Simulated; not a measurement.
Input:

Input:
```yaml
crystal:
  lattice:
    - [3.7206645708, 0.0, 0.0]
    - [0.0, 3.7206645708, 0.0]
    - [0.0, 0.0, 8.3569749854]
  atoms:
    - { symbol: Zr, position: [0.0, 0.5, 0.7389080859] }
    - { symbol: Zr, position: [0.5, 0.0, 0.2610919141] }
    - { symbol: Ge, position: [0.0, 0.0, 0.0] }
    - { symbol: Ge, position: [0.5, 0.5, 0.0] }
    - { symbol: Se, position: [0.5, 0.0, 0.6226891372] }
    - { symbol: Se, position: [0.0, 0.5, 0.3773108628] }
kpoints:
  mp_grid: { grid: [11, 11, 5] }
  band_path:
    path:
      - [[0.0, 0.0, 0.0], [0.0, 0.5, 0.0], [0.5, 0.5, 0.0], [0.0, 0.0, 0.0], [0.0, 0.0, 0.5], [0.0, 0.5, 0.5], [0.5, 0.5, 0.5], [0.0, 0.0, 0.5]]  # Γ-X-M-Γ-Z-R-A-Z
      - [[0.0, 0.5, 0.0], [0.0, 0.5, 0.5]]  # X-R
      - [[0.5, 0.5, 0.0], [0.5, 0.5, 0.5]]  # M-A
    npoints: 12
hamiltonian:
  xc: r2scan
  pseudopotentials: { paw: { folder: ./paw }, kind: paw }
scf:
  n_extra_bands: 12
  convergence: { dr2_threshold: 0.0000000001 }
  occupations: { method: gaussian, width: 0.05 }
checkpoint: { write: metal.run }
output:
  forces: true
  stress: true
  eigenvalues: true
  cutoff_correction: 700 eV
  dos:
    e_range: [-15.0, 12.0]
    de: 0.05
    nscf_kmesh: { grid: [17, 17, 8] }
    projected: { site_lists: { cell: [Ge, Se, Zr] } }
```

Output (shortened):

```
Pseudopotential: Zr, paw, valence charge 12
Pseudopotential: Ge, paw, valence charge 14
Pseudopotential: Se, paw, valence charge 16
Functional definition: r2SCAN
Crystal: 6 atoms, lattice volume = 115.688 Å³
Basis set: ecut = 500 eV, 2967 PW (Γ), exchange–correlation on 120×120×256 points (64 copies of the dense FFT grid, shifted against one another)
Bands: 54, of which v1, the nominal top of the filled ones, is band 42 counted from 1 (41 counted from 0)
Symmetry: 16 space group operations
Space group: P4/nmm (ITA 129), of the structure as read, at distance tolerance 4.9e-5 Å
k-points: 63 of 605
SCF iter   1: F=—  HF=-27966.024722 eV  |F-HF|=—  |Δ(HF+E_count)|=         —  Δρ=8.11e-2  dr2=5.11e1  dr2_τ=2.51e-1  ethr=3.10e-3  ⟨swp⟩=6.0  Hψ=12029  notcnv=0  defer=9
preconditioner: auto → Kerker (q_TF=auto, 2.587 Å⁻¹)
SCF iter   2: F=—  HF=-27961.611648 eV  |F-HF|=—  |Δ(HF+E_count)|=    4.41e0  Δρ=4.08e-2  dr2=1.74e1  dr2_τ=1.02e-1  ethr=3.10e-3  ⟨swp⟩=3.0  Hψ=7336  notcnv=0  defer=294
SCF iter   3: F=—  HF=-27959.870401 eV  |F-HF|=—  |Δ(HF+E_count)|=    1.74e0  Δρ=1.95e-2  dr2=4.59e0  dr2_τ=7.82e-2  ethr=3.10e-3  ⟨swp⟩=3.2  Hψ=7299  notcnv=0  defer=275
SCF iter   4: F=—  HF=-27959.332202 eV  |F-HF|=—  |Δ(HF+E_count)|=   5.38e-1  Δρ=1.04e-2  dr2=6.00e-1  dr2_τ=5.93e-3  ethr=3.10e-3  ⟨swp⟩=3.1  Hψ=4832  notcnv=0  defer=255
SCF iter   5: F=—  HF=-27959.290813 eV  |F-HF|=—  |Δ(HF+E_count)|=   4.14e-2  Δρ=5.66e-3  dr2=6.94e-2  dr2_τ=1.92e-3  ethr=7.14e-4  ⟨swp⟩=3.3  Hψ=6710  notcnv=0  defer=252
SCF iter   6: F=—  HF=-27959.293143 eV  |F-HF|=—  |Δ(HF+E_count)|=   2.33e-3  Δρ=1.40e-3  dr2=3.07e-3  dr2_τ=1.75e-4  ethr=8.27e-5  ⟨swp⟩=2.2  Hψ=6380  notcnv=0  defer=251
SCF iter   7: F=—  HF=-27959.293013 eV  |F-HF|=—  |Δ(HF+E_count)|=   1.30e-4  Δρ=5.18e-4  dr2=4.03e-4  dr2_τ=8.83e-6  ethr=3.66e-6  ⟨swp⟩=2.0  Hψ=5836  notcnv=0  defer=251
SCF iter   8: F=—  HF=-27959.292861 eV  |F-HF|=—  |Δ(HF+E_count)|=   1.52e-4  Δρ=2.66e-4  dr2=1.29e-4  dr2_τ=2.28e-6  ethr=4.80e-7  ⟨swp⟩=2.0  Hψ=5672  notcnv=0  defer=251
SCF iter  14: F=-27959.292854 eV  HF=-27959.292854 eV  |F-HF|=7.28e-12  |Δ(HF+E_count)|=  2.18e-10  Δρ=2.19e-7  dr2=2.95e-11  dr2_τ=1.23e-12  ethr=1.00e-12  ⟨swp⟩=11.5  Hψ=16036  notcnv=0
SCF 1 converged in 14 iterations: F = -27959.292854 eV  dr2 = 2.95e-11
NSCF: frozen V_eff on 111 k-points
NSCF: frozen V_eff on 225 k-points
SCF converged after 14 iterations
Free energy (F): -27959.292854 eV
Harris-Foulkes:  -27959.292854 eV  (|F-HF|=7.28e-12)
Internal energy: -27959.291980 eV  (E = F + TS)
E sigma→0 (E₀):  -27959.292417 eV
Entropy (-TS):   -0.000874 eV (-0.146 meV/atom)
Estimated correction to a cutoff of 700 eV: -0.009405 eV
Fermi energy:    13.614089 eV
--- Per-component energies (eV) ---
  E_band       = -1064.962328
  E_kinetic    = 1043.781114
  E_local      = -9699.028403  (includes V_loc(G=0)·N_el)
  E_nonlocal   = -124.658022
  E_hartree    = 4806.165065
  E_xc         = -596.187748
  E_vxc        = -741.230107  (∫ρ·V_xc dr)
  E_paw        = -14297.877190  (= ΣΔE_a)
  E_vpaw       = -1196.394274  (= ΣTr[D̂ρ^β])
  E_aug_tail   = -0.000048  (compensation charges beyond the density's cutoff)
  E_vtau       = 40.237100  (kinetic-family band-sum trace: ∫τ·v_τ [+ j·A + Jᵃ·Aᵃ] dr)
  E_ewald      = -9085.456223
  E_core_change = -6.030525  (= ΣΔE_core)
  E_smearing   = -0.000874  (= −TS)
  E_closure    = 0.000000  (closes the sum)
  Σ components = -27959.292854   (vs F -27959.292854, Δ=0.00e0)
  [band-id]    e_kinetic+e_local+e_nonlocal+2·e_hartree+e_vxc+e_vpaw+e_augmentation_tail+e_vtau = -1064.962510   (vs E_band -1064.962328, Δ=-1.82e-4)
--- Forces (eV/Å), atoms counted from 1 ---
  atom   1  Zr     0.00000000     0.00000000     0.00017636
  atom   2  Zr     0.00000000     0.00000000    -0.00017636
  atom   3  Ge     0.00000000     0.00000000     0.00000000
  atom   4  Ge     0.00000000     0.00000000     0.00000000
  atom   5  Se     0.00000000     0.00000000    -0.00013904
  atom   6  Se     0.00000000     0.00000000     0.00013904
  max |Σ_I F_I| component: 1.73e-18 eV/Å
--- Stress (GPa, compression-positive) ---
       -0.007545       0.000000       0.000000
        0.000000      -0.007545       0.000000
        0.000000       0.000000       0.007707
  P = ⅓ Tr σ = -0.0025 GPa (-0.025 kbar)
--- Band table (eV; the first three rows and the last of 63) ---
  k-point 0: bands = ["-37.9941", "-37.9936", "-35.5963", "-35.5944", "-35.5884", "-35.5873", "-35.5725", "-35.5725", "-35.5702", "-35.5702", "-35.5667", "-35.5657", "-15.3353", "-15.3022", "-15.2668", "-15.2668", "-15.2664", "-15.2664", "-11.8430", …
  k-point 1: bands = ["-37.9940", "-37.9937", "-35.5963", "-35.5944", "-35.5884", "-35.5873", "-35.5725", "-35.5725", "-35.5702", "-35.5702", "-35.5667", "-35.5657", "-15.3325", "-15.3051", "-15.2678", "-15.2678", "-15.2653", "-15.2653", "-11.8430", …
  k-point 2: bands = ["-37.9939", "-37.9938", "-35.5963", "-35.5944", "-35.5884", "-35.5873", "-35.5725", "-35.5725", "-35.5702", "-35.5702", "-35.5667", "-35.5657", "-15.3258", "-15.3118", "-15.2686", "-15.2686", "-15.2645", "-15.2645", "-11.8430", …
  k-point 62: bands = ["-37.9792", "-37.9792", "-35.5943", "-35.5942", "-35.5864", "-35.5864", "-35.5730", "-35.5730", "-35.5701", "-35.5701", "-35.5659", "-35.5659", "-15.3898", "-15.3890", "-15.3865", "-15.3857", "-15.2835", "-15.2833", "-11.7148", …
```

Cost: roughly 4 core-minutes on shared cores.

The workflow started from a Materials Project entry (that database holds measured and hypothetical structures alike); the Crystallography Open Database files this formula in space group No. 129, but the cells were not matched. Whether it is the stable phase at ambient conditions was not checked. Symmetry was held in the r²SCAN relaxation; whether a distortion lowers the energy is not shown. The run is not spin-polarised. A small band overlap can be real or an error of a semilocal functional. Scalar-relativistic: spin–orbit coupling is off unless named, which matters more the heavier the elements.

Potentials: the earlier of the program's two PAW sets. The files were generated under PBE; for other functionals the program regenerates the frozen cores, and for LDA and PBEsol the local potential too.

The program is a plane-wave DFT code.
